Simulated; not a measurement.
KNbO₃ (cubic perovskite)

```xyz
5
Lattice="3.9867 0.0000 0.0000 0.0000 3.9867 0.0000 0.0000 0.0000 3.9867" Properties=species:S:1:pos:R:3 pbc="T T T"
K      0.0000     0.0000     0.0000
Nb     1.9933     1.9933     1.9933
O      0.0000     1.9933     1.9933
O      1.9933     1.9933     0.0000
O      1.9933     0.0000     1.9933
```

The slice is a {110} plane (indices of the conventional cell) through the point (0.000, 0.000, 0.000) (fractional), spanned by u = [100] and v = [011] in vectors of this cell: u (3.99 Å) and v (5.64 Å, at 90° to u). It covers one period; positions are fractions (u, v).

The numbers are results of PBEsol (plane waves to 420 eV, PAW, scalar-relativistic), not measurements. k mesh 8×8×8. Near the nuclei the fields are pseudised (PAW); where an atom keeps semicore shells as valence, they peak there. KNbO3 is run without spin polarisation. KNbO3 was relaxed with its symmetry unable to fall. The PAW data are the program's earlier set. This is a high-temperature form of KNbO3.

Three fields on this plane, each scaled to ten steps between its own extremes (0 low, 9 high; the total valence density on a logarithmic scale, the potential cut 8 eV below its top; x marks points blanked near nuclei; v = 0 in the bottom row):

Map A
```
|xxxx0047899987400xxx|
|xxxx0157899987510xxx|
|xxx003689999986300xx|
|00003578999998753000|
|00135678899988765310|
|45567777777777777655|
|77777766554556677777|
|88887642100012467888|
|88886410000000146888|
|56765100000000015676|
|xxx42000xxxxx00024xx|
|xxxx000xxxxxxx000xxx|
|xxxx000xxxxxxx000xxx|
|xxxxx0xxxxxxxxx0xxxx|
|xxxx000xxxxxxx000xxx|
|xxxx000xxxxxxx000xxx|
|xxx42000xxxxx00024xx|
|56765100000000015676|
|88886410000000146888|
|88887642100012467888|
|77777766554556677777|
|45567777777777777655|
|00135678899988765310|
|00003578999998753000|
|xxx003689999986300xx|
|xxxx0157899987510xxx|
|xxxx0047899987400xxx|
|xxxxx04789998740xxxx|
```

Map B
```
|xxxx9720000000279xxx|
|xxxx9610000000169xxx|
|xxx973000000000379xx|
|99973000000000003799|
|76520000000000000256|
|11000000000000000001|
|00000000000000000000|
|11110000000000000111|
|66531000112110001356|
|98863112466642113688|
|xxx84125xxxxx52148xx|
|xxxx524xxxxxxx425xxx|
|xxxx625xxxxxxx526xxx|
|xxxxx2xxxxxxxxx2xxxx|
|xxxx625xxxxxxx526xxx|
|xxxx524xxxxxxx425xxx|
|xxx84125xxxxx52148xx|
|98863112466642113688|
|66531000112110001356|
|11110000000000000111|
|00000000000000000000|
|11000000000000000001|
|76520000000000000256|
|99973000000000003799|
|xxx973000000000379xx|
|xxxx9610000000169xxx|
|xxxx9720000000279xxx|
|xxxxx83000000038xxxx|
```

Map C
```
|xxxx9642000002469xxx|
|xxxx8632110112368xxx|
|xxx875321111123578xx|
|99875322222222235789|
|76653322333332233566|
|44432223344433222344|
|33322233444443322233|
|44333334555554333334|
|65544445677765444455|
|88765567899987655678|
|xxx87679xxxxx97678xx|
|xxxx879xxxxxxx978xxx|
|xxxx889xxxxxxx988xxx|
|xxxxx8xxxxxxxxx8xxxx|
|xxxx889xxxxxxx988xxx|
|xxxx879xxxxxxx978xxx|
|xxx87679xxxxx97678xx|
|88765567899987655678|
|65544445677765444455|
|44333334555554333334|
|33322233444443322233|
|44432223344433222344|
|76653322333332233566|
|99875322222222235789|
|xxx875321111123578xx|
|xxxx8632110112368xxx|
|xxxx9642000002469xxx|
|xxxxx74200000247xxxx|
```

Assign the maps to these fields: electron localisation function (ELF); valence electron density; electrostatic potential energy of an electron, from the cell's mean.

A is the electrostatic potential energy of an electron, from the cell's mean; B is the electron localisation function (ELF); C is the valence electron density.
